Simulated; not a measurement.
Structure from Materials Project entry mp-1018658 (possibly hypothetical), not relaxed further.

An input for CaCoSi: DFT, PBEsol, PAW with the program's default frozen-core files, scalar-relativistic. The PAW files were made with PBE; their cores are remade for this functional.

Command: `dft run input.yaml --threads 2 --pin off --max-ram 6144MiB --backend cpu --events-out ev --progress --plain --runs-dir out` The run took about 40 s on 2 threads of a shared machine.

```yaml
crystal:
  lattice:
    - [3.8790111, 0.0, 0.0]
    - [0.0, 3.8790111, 0.0]
    - [0.0, 0.0, 7.5832472]
  atoms:
    - { symbol: Ca, position: [0.0, 0.5, 0.31375671] }
    - { symbol: Ca, position: [0.5, 0.0, 0.68624329] }
    - { symbol: Co, position: [0.0, 0.0, 0.0] }
    - { symbol: Co, position: [0.5, 0.5, 0.0] }
    - { symbol: Si, position: [0.0, 0.5, 0.84660506] }
    - { symbol: Si, position: [0.5, 0.0, 0.15339494] }
kpoints:
  mp_grid: { grid: [9, 9, 5] }
  band_path:
    path:
      - [0.0, 0.0, 0.0]
      - [0.0, 0.5, 0.0]
      - [0.5, 0.5, 0.0]
      - [0.0, 0.0, 0.0]
      - [0.0, 0.0, 0.5]
      - [0.0, 0.5, 0.5]
      - [0.5, 0.5, 0.5]
      - [0.0, 0.0, 0.5]
      - [0.0, 0.5, 0.0]
    npoints: 14
scf:
  occupations: { method: fermi_dirac, width: 0.05 }
hamiltonian:
  xc: pbesol
  pseudopotentials: { kind: paw }
output:
  forces: true
  stress: true
  eigenvalues: true
  efg: { contact_densities: true }
  populations: true
  bader: true
  dos: { projected: true, de: 0.2, e_range: [-14, 8] }
  write_density: true
  write_potential: true
  elf: true
  volumetric_format: npy
```

Set-up and iterations as logged by the program (the results part is left out, to be predicted):

```
Engine: dft
Pseudopotentials: kind: paw
Pseudopotential: Ca, paw, valence charge 10, recommended cutoff 420 eV (normal)
Pseudopotential: Co, paw, valence charge 17, recommended cutoff 420 eV (normal)
Pseudopotential: Si, paw, valence charge 4, recommended cutoff 420 eV (normal)
Functional definition: PBEsol
  exchange = pbesol_x
  correlation = pbesol_c
Crystal: 6 atoms, lattice volume = 114.103 Å³
Basis set: ecut = 420 eV, 2257 PW (Γ), exchange–correlation on 54×54×108 points (8 copies of the dense FFT grid, shifted against one another)
Bands: 38, of which v1, the nominal top of the filled ones, is band 31 counted from 1 (30 counted from 0)
Symmetry: 16 space group operations
Space group: P4/nmm (ITA 129), of the structure as read, at distance tolerance 4.9e-5 Å
k-points: 45 of 405
Non-local potential: Ca, projectors of the file, l = 0: 3, l = 1: 2, l = 2: 2
Non-local potential: Co, projectors of the file, l = 0: 3, l = 1: 2, l = 2: 3, l = 3: 1
Non-local potential: Si, projectors of the file, l = 0: 2, l = 1: 2, l = 2: 2
PAW form: soft (Blöchl's): semilocal exchange-correlation on the pseudo side does not see the compensation charge
PAW frozen core: Ca, regenerated for the run's functional, and the local potential with it (the file was generated under x = pbe(κ = 0.804, μ = 0.2195149727645171), c = pbe(β = 0.06672455060314922))
PAW frozen core: Co, regenerated for the run's functional, and the local potential with it (the file was generated under x = pbe(κ = 0.804, μ = 0.2195149727645171), c = pbe(β = 0.06672455060314922))
PAW frozen core: Si, regenerated for the run's functional, and the local potential with it (the file was generated under x = pbe(κ = 0.804, μ = 0.2195149727645171), c = pbe(β = 0.06672455060314922))
PAW one-centre angular grid: Ca, 110 points (default); XC on 64 Gauss nodes
PAW one-centre angular grid: Co, 590 points (default); XC on 64 Gauss nodes
PAW one-centre angular grid: Si, 110 points (default); XC on 64 Gauss nodes
Initial density: superposition of atomic densities (neutral atoms: chi_scale 0, normalization atom), corrected by the library's trained network
Initial wavefunctions: pseudopotential atomic-orbital guess
Functional: x = pbesol(κ = 0.804, μ = 0.12345679012345678), c = pbesol(β = 0.046)
SCF iter   1: F=—  HF=-15019.923618 eV  |F-HF|=—  |Δ(HF+E_count)|=         —  Δρ=1.03e-2  dr2=7.38e-2  ethr=1.77e-3  ⟨swp⟩=9.7  Hψ=8237  notcnv=0
SCF iter   2: F=—  HF=-15019.913490 eV  |F-HF|=—  |Δ(HF+E_count)|=   1.01e-2  Δρ=3.84e-3  dr2=1.36e-2  ethr=1.19e-4  ⟨swp⟩=2.4  Hψ=2758  notcnv=0  defer=26
SCF iter   3: F=—  HF=-15019.911067 eV  |F-HF|=—  |Δ(HF+E_count)|=   2.42e-3  Δρ=9.42e-4  dr2=1.28e-3  ethr=2.19e-5  ⟨swp⟩=2.1  Hψ=2412  notcnv=0  defer=26
SCF iter   4: F=—  HF=-15019.910861 eV  |F-HF|=—  |Δ(HF+E_count)|=   2.05e-4  Δρ=3.79e-4  dr2=2.49e-4  ethr=2.06e-6  ⟨swp⟩=2.1  Hψ=2147  notcnv=0  defer=26
SCF iter   5: F=—  HF=-15019.910818 eV  |F-HF|=—  |Δ(HF+E_count)|=   4.38e-5  Δρ=1.40e-4  dr2=2.32e-5  ethr=4.01e-7  ⟨swp⟩=2.0  Hψ=2351  notcnv=0  defer=26
SCF iter   6: F=—  HF=-15019.910814 eV  |F-HF|=—  |Δ(HF+E_count)|=   3.12e-6  Δρ=4.06e-5  dr2=4.06e-6  ethr=3.75e-8  ⟨swp⟩=2.1  Hψ=2062  notcnv=0  defer=26
SCF iter   7: F=—  HF=-15019.910814 eV  |F-HF|=—  |Δ(HF+E_count)|=   5.65e-8  Δρ=3.39e-5  dr2=1.64e-6  ethr=6.55e-9  ⟨swp⟩=1.3  Hψ=1713  notcnv=0  defer=26
SCF iter   8: F=-15019.910814 eV  HF=-15019.910814 eV  |F-HF|=1.50e-8  |Δ(HF+E_count)|=   1.37e-7  Δρ=5.44e-6  dr2=3.13e-8  ethr=1.61e-10  ⟨swp⟩=10.0  Hψ=11612  notcnv=0
```

Spin polarisation is left out, and whether a magnetic state lies lower isn't shown here.

What pressure will this run report?

-1.66 GPa (positive in compression).

How large will the largest force be?

0.082 eV/Å.

Is there a band gap?

none: bands cross the Fermi level, a metal.
